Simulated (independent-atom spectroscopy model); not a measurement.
Model calculation of the refractive index n = 1 − δ + i β from Henke atomic scattering factors, independent atoms; the tables cover 30 eV to 30 keV.

The intended calculation: Na₄ThMo₄O₁₆, density 3.946 g/cm³, photon energy 1740 eV.

Task: The run returned δ = 2.159e-01 and β = 3.723e-02. What was wrong with the input?

Result: The density was typed in kg/m³, 1000 times too large, and δ and β scale with it. The sound input gives δ = 2.159e-04 and β = 3.723e-05. The typed input was:

```yaml
formula: Na4ThMo4O16
density: 3946   # g/cm3
photon_energy: 1740   # eV
```
